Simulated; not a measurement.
KTlO$_{2}$: input and output

Input file of the program:

```yaml
crystal:
  lattice:
    - [3.309324, 0.0, 0.0]
    - [-1.654662, 2.865971, 0.0]
    - [-1.654662, 0.955324, 6.483405]
  atoms:
    - { symbol: K, position: [0.0, 0.0, 0.0] }
    - { symbol: O, position: [0.2241, 0.7759, 0.6723] }
    - { symbol: O, position: [0.7759, 0.2241, 0.3277] }
    - { symbol: Tl, position: [0.5, 0.5, 0.5] }
  symmetry: { tolerance: 0.0003 }
kpoints:
  mp_grid: { grid: [4, 4, 4], shift: [0, 0, 0] }
magnetization:
  spin_polarized: false
scf:
  occupations: { method: fermi_dirac }
hamiltonian:
  pseudopotentials: { kind: paw }
  xc: hse06
basis:
  ecutwfc: 420
  fft_grid_basis: typed
output:
  forces: true
  stress: true
  eigenvalues: true
  bader: true
  populations: true
  elf: true
  write_potential: true
  volumetric_format: npy
  dos:
    e_range: [-12, 8]
    de: 0.05
    projected: { site_lists: { K: [K], O: [O], Tl: [Tl] } }
```

Excerpt of what it printed:

```
Warning: crystal.lattice misses the space group found at crystal.symmetry.tolerance 3.0e-4 in a digit that the deck types, which is why this is a warning: making the lattice exact moves one of its numbers by a whole unit of that number's last typed decimal, or more. The operation that it misses by the most changes a squared length by the fraction 7.46e-6.
Warning: output.stress: scf.convergence.dr2_threshold = 1e-7 eV (the SCF's general default) is looser than the 4e-10 eV advised for a printed stress (1e-10 eV for each atom of the cell: 4).
Warning: output.stress: scf.exx.energy_threshold = 1e-6 eV is looser than the 4e-8 eV advised for a stress under a hybrid functional (1e-8 eV for each atom of the cell: 4). Every SCF of the exchange loop can meet its threshold on dr2 while the loop round them stops early: no threshold on dr2 bounds what that leaves in the stress. Set scf.exx.energy_threshold to 4e-8 eV or tighter.
Pseudopotentials: kind: paw
Pseudopotential: K, paw, valence charge 9, recommended cutoff 420 eV (normal), K.paw
Pseudopotential: O, paw, valence charge 6, recommended cutoff 420 eV (normal), O.paw
Pseudopotential: Tl, paw, valence charge 13, recommended cutoff 420 eV (normal), Tl.paw
Functional definition: HSE06
  exchange = pbe_x - a*pbe_x_sr(omega) + a*exact_x_sr(omega)
  correlation = pbe_c
Crystal: 4 atoms, lattice volume = 61.491 Å³
Basis set: ecut = 420 eV, 1233 PW (Γ), exchange–correlation on 48×48×96 points (8 copies of the dense FFT grid, shifted against one another)
Bands: 21, of which v1, the nominal top of the filled ones, is band 17 counted from 1 (16 counted from 0)
Symmetry: 12 space group operations
Space group: R-3m (ITA 166), of the structure as read, at distance tolerance 1.2e-3 Å
k-points: 13 of 64
Initial density: superposition of atomic densities (neutral atoms: chi_scale 0, normalization atom), corrected by the library's trained network
Free energy (F): -14119.1127 eV
Frozen-core exchange: fock
Harris-Foulkes:  -14119.1127 eV  (|F-HF|=3.64e-12)
Internal energy: -14119.1127 eV  (E = F + TS)
E sigma→0 (E₀):  -14119.1127 eV
Entropy (-TS):    0.0000 eV (-0.002 meV/atom)
Fermi energy:    8.8475 eV
--- Forces (eV/Å), atoms counted from 1 ---
  atom   1  K      0.0000     0.0000     0.0000
  atom   2  O      0.0000     0.0000     1.8149
  atom   3  O      0.0000     0.0000    -1.8149
  atom   4  Tl     0.0000     0.0000     0.0000
--- Stress (GPa, compression-positive) ---
       13.3160       0.0000       0.0000
        0.0000      13.3160       0.0000
        0.0000       0.0000       0.0892
  P = ⅓ Tr σ = 8.9070 GPa (89.070 kbar)
--- Löwdin populations: 4 sites ---
  site symbol       q [e]
     0      K      8.1274
     1      O      6.8716
     2      O      6.8716
     3     Tl     11.9581
  spilling = 0.0050 (of n_electrons = 34.0000)
--- Bader charges: 4 sites ---
  site symbol  charge [e]  shift [e]
     0      K      0.8316     0.0000
     1      O     -1.2340     0.0011
     2      O     -1.2340     0.0011
     3     Tl      1.6365     0.0021
```

Absolute energies hang on the potentials; compare differences alone.

Origin: a known structure type with other elements, at an estimated volume, so it need not be a known compound. Caveats: the exchange threshold is loose for a stress; the SCF threshold is loose for a stress; hybrid functional on a coarse k mesh; atoms or cell far from equilibrium.

Timing: the run behind this (4 atoms in its input) took 31 s (wall time) on 2 threads (processor not recorded). The program was a development build.
